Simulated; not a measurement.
CmTe (CsCl-type structure)

Computed with an electronic-structure code (plane waves, PAW, 500 eV cutoff): r²SCAN, scalar-relativistic, collinear spin, 10×10×10 k-mesh, Gaussian smearing of 0.05 eV; PAW files: the program's generated set soft_2.

```
CELL_PARAMETERS angstrom
3.84419 0.00000 0.00000
0.00000 3.84419 0.00000
0.00000 0.00000 3.84419
ATOMIC_POSITIONS crystal
Cm 0.00000 0.00000 0.00000
Te 0.50000 0.50000 0.50000
```

This is a trial structure: such lanthanide and actinide compounds mostly take the rock-salt structure.

Magnetic state: ferromagnetic, site spin moments Cm 7.33 μB.

Which orbitals carry the states at the Fermi level, and how many states are there?

Within 0.1 eV of it: Cm 6d 67 %, Cm 7s 18 %, Cm 5f 9 % (shares among the projected shells). The density of states at the Fermi level is about 0.51 states/eV per cell, averaged over 0.3 eV.

Density of states (tetrahedra, averaged over 0.5 eV; states/eV per cell of 2 atoms; energy in eV from the Fermi level; projections on Löwdin-orthogonalised atomic orbitals, summed over sites):

| E | total | Cm 5f up | Cm 5f down | Te 5p | Cm 6d up | Cm 6d down | Cm 7s |
| --- | --- | --- | --- | --- | --- | --- | --- |
| -5.60 | 1.3 | 0.1 | 0.0 | 0.7 | 0.2 | 0.0 | 0.1 |
| -5.10 | 2.6 | 0.7 | 0.0 | 1.2 | 0.2 | 0.2 | 0.1 |
| -4.60 | 13.1 | 11.8 | 0.0 | 0.9 | 0.1 | 0.2 | 0.1 |
| -4.10 | 2.2 | 0.9 | 0.0 | 0.9 | 0.1 | 0.1 | 0.0 |
| -3.60 | 1.4 | 0.2 | 0.0 | 0.9 | 0.2 | 0.1 | 0.0 |
| -3.10 | 1.3 | 0.1 | 0.0 | 0.8 | 0.2 | 0.1 | 0.0 |
| -2.60 | 1.6 | 0.1 | 0.0 | 1.1 | 0.2 | 0.1 | 0.0 |
| -2.10 | 1.7 | 0.0 | 0.1 | 1.2 | 0.2 | 0.1 | 0.0 |
| -1.60 | 0.4 | 0.0 | 0.0 | 0.2 | 0.1 | 0.0 | 0.0 |
| -1.10 | 0.9 | 0.0 | 0.0 | 0.1 | 0.7 | 0.0 | 0.0 |
| -0.60 | 0.6 | 0.0 | 0.0 | 0.1 | 0.5 | 0.0 | 0.0 |
| -0.10 | 0.5 | 0.0 | 0.0 | 0.0 | 0.2 | 0.1 | 0.1 |
| 0.40 | 2.1 | 0.0 | 1.3 | 0.0 | 0.2 | 0.3 | 0.2 |
| 0.90 | 12.0 | 0.0 | 10.8 | 0.1 | 0.5 | 0.5 | 0.1 |
| 1.40 | 3.2 | 0.0 | 1.2 | 0.1 | 1.0 | 0.5 | 0.1 |
| 1.90 | 1.7 | 0.0 | 0.2 | 0.1 | 0.7 | 0.3 | 0.2 |
| 2.40 | 1.1 | 0.0 | 0.1 | 0.1 | 0.5 | 0.2 | 0.1 |
| 2.90 | 2.4 | 0.0 | 0.1 | 0.2 | 0.5 | 1.2 | 0.1 |
| 3.40 | 2.1 | 0.0 | 0.0 | 0.2 | 0.6 | 0.7 | 0.2 |
| 3.90 | 1.7 | 0.0 | 0.0 | 0.3 | 0.6 | 0.5 | 0.1 |
| 4.40 | 1.7 | 0.0 | 0.0 | 0.3 | 0.6 | 0.4 | 0.2 |
| 4.90 | 2.3 | 0.0 | 0.0 | 0.4 | 0.7 | 0.4 | 0.4 |

Without a U the 5f levels of Cm lie too near the Fermi level, so their share of the states there, and what hangs on it, is overstated. Spin–orbit coupling, which matters for such heavy elements, is left out. The run wasn't fully tested for a lower electronic state. Site moments are of spin, integrated over atomic spheres.

Time and hardware: the run behind this (2 atoms in its input, 2 SCF iterations) took 87 s (wall time) on 2 threads (processor not recorded). The program was a development build.
